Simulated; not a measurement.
Simulated powder pattern, Cu Kα, λ = 1.54184 Å (kinematic, ideal powder, no thermal factors, no anomalous dispersion; the 30 strongest lines at most, above 1 %, up to 2θ = 90°):

```csv
2θ (°),d (Å),I/Imax (%)
15.21,5.827,4.2
26.71,3.337,100
30.69,2.914,7.0
31.07,2.879,18
34.76,2.581,3.3
37.98,2.369,8.0
44.23,2.048,36
44.51,2.036,21
46.77,1.942,2.4
52.18,1.753,9.9
52.67,1.738,30
55.03,1.669,6.2
57.21,1.610,4.5
59.91,1.544,4.1
63.90,1.457,1.5
64.77,1.439,6.3
66.54,1.405,3.3
68.40,1.372,4.5
70.95,1.328,7.9
71.37,1.322,6.1
72.76,1.300,1.0
73.37,1.290,2.9
73.57,1.287,3.8
81.20,1.185,3.0
81.79,1.178,11
83.62,1.156,1.8
85.34,1.137,5.1
87.74,1.112,2.4
88.13,1.108,7.4
```

The pattern belongs to a structure relaxed with DFT-HSE06 with PAW potentials.

**Question.** Which compound is it?
(A) CdO, rock salt
(B) LaOF, P4/nmm (La on 2c, O on 2b, F on 2a)
(C) SrTiO3, cubic perovskite
(D) SrZrO3, cubic perovskite

**Answer.** B, LaOF, P4/nmm (La on 2c, O on 2b, F on 2a)

**Question.** Give the lattice parameters.

**Answer.** a = 4.071 Å, c = 5.827 Å.

The workflow started from a Materials Project entry (that database holds measured and hypothetical structures alike); the Crystallography Open Database copy checked does not list it. COD files the formula under space group No. 166, so this cell is another polymorph or a model. Whether it is the stable phase at ambient conditions was not checked. Symmetry was held in the HSE06 relaxation; its stability against distortions is not shown here. Spin–orbit coupling is left out wherever it is not named.

Potentials: the later of the program's two PAW sets.
